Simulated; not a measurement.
AlP:
```yaml
crystal:
  lattice:
    - [0.00000, 2.73931, 2.73931]
    - [2.73931, 0.00000, 2.73931]
    - [2.73931, 2.73931, 0.00000]
  atoms:
    - { symbol: P, position: [0.75000, 0.75000, 0.75000] }
    - { symbol: Al, position: [0.00000, 0.00000, 0.00000] }
```

Relaxed with r²SCAN.

Task: Give the optical modes at the zone centre with their infrared and Raman activity from DFPT, r²SCAN in a plane-wave PAW code.

Result: Transverse frequencies, without the LO–TO term; a row sums one degenerate level.

```json
[
 {"ω (cm⁻¹)": "439", "degeneracy": "3", "IR ((D/Å)²/amu)": "24.19", "Raman (Å⁴/amu)": "67", "activity": "IR+Raman", "symmetry": "T2"}
]
```

Task: How high does the top mode go among those that the LO–TO term moves?

Result: 500 cm⁻¹ for q along x.

Space group F-43m (zinc blende). The cell was relaxed with r²SCAN under the symmetry of its start; phonons on a q-mesh show no instability.

Potentials: the later of the program's two PAW sets.
